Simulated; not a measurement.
AlN (rock salt, space group No. 225) is relaxed with PBEsol (plane waves, PAW). What lattice parameters of the conventional cell result?

a = 4.045 Å.

Is it a metal or does it have a gap at this level?

A gap of 4.55 eV, indirect.

Space group Fm-3m (rock salt). This is a known high-pressure phase of the composition, computed here at zero pressure and temperature. Symmetry was held in the PBEsol relaxation; phonons on a q-mesh show no instability. The volume moved by -16 % from the start of the relaxation.

Potentials: the later of the program's two PAW sets.
